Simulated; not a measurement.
An input:

Input:
```yaml
crystal:
  lattice:
    - [0.0, 2.826839449, 2.826839449]
    - [2.826839449, 0.0, 2.826839449]
    - [2.826839449, 2.826839449, 0.0]
  atoms:
    - { symbol: Li, position: [0.25, 0.25, 0.25] }
    - { symbol: Li, position: [0.75, 0.75, 0.75] }
    - { symbol: S, position: [0.0, 0.0, 0.0] }
kpoints:
  mp_grid: { grid: [9, 9, 9] }
basis: { xc_grid: 2 }
hamiltonian:
  xc: pbesol
  pseudopotentials: { kind: paw }
scf:
  occupations: { method: gaussian, width: 0.01 }
relax:
  f_tol: 0.002
  max_steps: 60
  cell: { stress_tol: 0.015 }
output: { eigenvalues: true }
```

**Question.** How many symmetry operations and irreducible k-points will the run report?

**Answer.** 48 operations, 35 of 729 k-points.

**Question.** With a cutoff of 420 eV, how many plane waves at Γ?

**Answer.** 893.

It took roughly 2.5 core-seconds on shared server cores.

Space group Fm-3m (anti-fluorite). Symmetry was held in the PBEsol relaxation.

Potentials: the later of the program's two PAW sets.

The program is a plane-wave DFT code.
